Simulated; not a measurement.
# antifluorite-structured Ra2Ge

The computed numbers are results of PBEsol, scalar-relativistic (no spin polarisation) in a plane-wave PAW code at 600 eV, 8×8×8 k-mesh, Gaussian smearing of 0.05 eV. The datasets are the program's generated set soft_2.

```yaml
crystal:
  lattice:
    - [0.00000, 4.04201, 4.04201]
    - [4.04201, 0.00000, 4.04201]
    - [4.04201, 4.04201, 0.00000]
  atoms:
    - { symbol: Ra, position: [0.25000, 0.25000, 0.25000] }
    - { symbol: Ra, position: [0.75000, 0.75000, 0.75000] }
    - { symbol: Ge, position: [0.00000, 0.00000, 0.00000] }
```

The start was a prototype's sites filled with these elements, not a measured cell.

Cell and atoms are those of this level's equilibrium.

The cell has space group Fm-3m (read at 0.01 Å). In it the stress is -0.02, -0.02, -0.02, 0.00, 0.00, 0.00 GPa and the largest force component 0.000 eV/Å. Each change below starts from this cell, without further relaxation. Stress is in GPa, positive in compression, in the order xx, yy, zz, yz, xz, xy; energies are counted from the cell above and are free energies with the smearing's entropy, which match forces and stress in a metal.

Q: What happens when atom 2 (Ra) is moved by 0.02 Å along y?

A: The energy changes by 0.4 meV per cell, and the force on it along the shift is -0.0438 eV/Å (−F/u = 2.19 eV/Å²). Stress: -0.02, -0.02, -0.02, 0.00, 0.05, 0.00.
```tsv
atom	Fx (eV/Å)	Fy	Fz
Ra1	0.000	0.019	0.000
Ra2	0.000	-0.044	0.000
Ge3	0.000	0.025	0.000
```

Q: What stress follows from an engineering strain of 2 % in xx, atoms carried along?

A: -0.93, -0.15, -0.15, 0.00, 0.00, 0.00 GPa; the energy changes by 8.0 meV per cell.
The change of the stress over the strain gives a clamped-atom stiffness of about 46 GPa for this component, a secant value that lies under the elastic constant in tension and over it in compression, by several per cent for each per cent of strain.
In a harmonic crystal the energy would rise by V(½Cε² − σ₀ε), with σ₀ the stress of the unstrained cell, = 7.9 meV, which matches.

No spin–orbit coupling, a notable omission for heavy elements.

Run times: 3 timed runs behind this (PBEsol single point; inputs of 3 atoms) took 8.7 to 24 s of wall time each, on 4 threads of Arm Neoverse V1. Launch command: `dft run input.yaml --threads 4 --pin off --max-ram 4096MiB --backend cpu --events-out ev --progress --plain --runs-dir out`. The hosts were shared, and the program was a development build.
